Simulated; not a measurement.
Question: Write an input for a single-point calculation of PaAu with PBE (scalar-relativistic), a cutoff of 420 eV (density cutoff 4 times that), a Γ-centred 6×6×6 mesh and Gaussian smearing of 0.05 eV, with collinear spin, starting moments 2.00, 0.00 μB on the atoms in order. Forces, stress and eigenvalues are wanted, and also Löwdin populations. The structure:
```
CELL_PARAMETERS angstrom
3.6173544767 0.0000000000 0.0000000000
0.0000000000 3.6173544767 0.0000000000
0.0000000000 0.0000000000 3.6173544767
ATOMIC_POSITIONS crystal
Pa 0.0000000000 0.0000000000 0.0000000000
Au 0.5000000000 0.5000000000 0.5000000000
```

Answer: 
```yaml
crystal:
  lattice:
    - [3.6173544767, 0.0, 0.0]
    - [0.0, 3.6173544767, 0.0]
    - [0.0, 0.0, 3.6173544767]
  atoms:
    - { symbol: Pa, position: [0.0, 0.0, 0.0], spin: 2.0 }
    - { symbol: Au, position: [0.5, 0.5, 0.5] }
basis:
  ecutwfc: 420
  ecutrho_ratio: 4
kpoints:
  mp_grid: { grid: [6, 6, 6] }
hamiltonian:
  xc: pbe
scf:
  occupations: { method: gaussian, width: 0.05 }
output:
  forces: true
  stress: true
  eigenvalues: true
  populations: true
magnetization:
  spin_polarized: true
```

Run as written, it has 32 valence electrons, 925 plane waves at Γ, 48 symmetry operations and 20 irreducible k-points; it took 24 SCF iterations in all. 

The structure was built from a prototype; whether the compound forms in it isn't claimed.

Cost: the PBE single point behind this (2 atoms in its input) needed 2.7 s on 2 threads (processor not recorded). The program was a development build.
